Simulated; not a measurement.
TePb$_{2}$S:
Space group R-3m, hexagonal axes (No. 166); a = b = 4.322 Å, c = 21.113 Å, α = β = 90.00°, γ = 120.00°

```csv
atom,site,symmetry,x,y,z
Te,3b,-3m,0.0000,0.0000,0.5000
Pb,6c,3m,0.0000,0.0000,0.2589
S,3a,-3m,0.0000,0.0000,0.0000
```
(The calculation used a cell of 4 atoms; values per cell refer to that cell.)

Relaxed at zero pressure with DFT-LDA with PAW potentials.

### Question
The volume is lowered by 9 % and shape and atoms relax at that volume. What pressure results, and how do the axes share the change?

### Answer
6.5 GPa; a -2.9 %, b -2.9 %, c -3.5 %; the energy rises by 48 meV/atom.

### Question
The gap sampled on the k-mesh is 0.31 eV before. And after?

### Answer
0.00 eV.

### Question
Give the new structure.

### Answer

Space group R-3m, hexagonal axes (No. 166); a = 4.196 Å, b = 4.196 Å, c = 20.384 Å, α = 90.00°, β = 90.00°, γ = 120.00°

| atom | site | symmetry | x | y | z |
|---|---|---|---|---|---|
| Te | 3b | -3m | 0.0000 | 0.0000 | 0.5000 |
| Pb | 6c | 3m | 0.0000 | 0.0000 | 0.2593 |
| S | 3a | -3m | 0.0000 | 0.0000 | 0.0000 |

The phase is kept; no other phase was compared at this pressure.

The first step of the workflow began from a Materials Project structure, measured or hypothetical; the Crystallography Open Database copy checked does not list it. Its standing as an ambient phase is unchecked. The LDA relaxation kept the symmetry of its start; of distortions, only those at the zone centre were tested. Scalar-relativistic: spin–orbit coupling is off unless named, which matters more the heavier the elements.

Potentials: the later of the program's two PAW sets.
